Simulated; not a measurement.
A starting guess for CoPdN$_{2}$:

```
CELL_PARAMETERS angstrom
      1.37828     0.79575     5.79640
     -1.37828     0.79575     5.79640
      0.00000    -1.59150     5.79640
ATOMIC_POSITIONS crystal
  Co 0.50000 0.50000 0.50000
  Pd 0.00000 0.00000 0.00000
  N  0.88776 0.88776 0.88776
  N  0.11224 0.11224 0.11224
```

Spin-polarised; directions of the starting spins, atom by atom: ↑ 0 0 0.

### Question
What pressure and largest force component does PBE in a plane-wave PAW code find here?

### Answer
22.4 GPa and 1.48 eV/Å.

### Question
Cell and atoms are relaxed under the start's symmetry. What changes?

### Answer
The volume grows by 6.9 % and the energy changes by -64 meV/atom; space group R-3m. Structure at the end of this first relaxation, on a coarse k-mesh:
```
CELL_PARAMETERS angstrom
      1.39956     0.80804     6.01127
     -1.39956     0.80804     6.01127
      0.00000    -1.61607     6.01127
ATOMIC_POSITIONS crystal
  Co 0.50000 0.50000 0.50000
  Pd 0.00000 0.00000 0.00000
  N  0.89041 0.89041 0.89041
  N  0.10959 0.10959 0.10959
```

The start of the workflow was typed in or built on a structure type; neither database checked (COD, Materials Project) lists it. Its standing as an ambient phase is unchecked. Symmetry was held in the PBE relaxation; its stability against distortions is not shown here. The workflow began spin-polarised and lost its moments. Its formation energy is positive at this level, so the cell may be metastable or incomplete.

Potentials: the later of the program's two PAW sets.
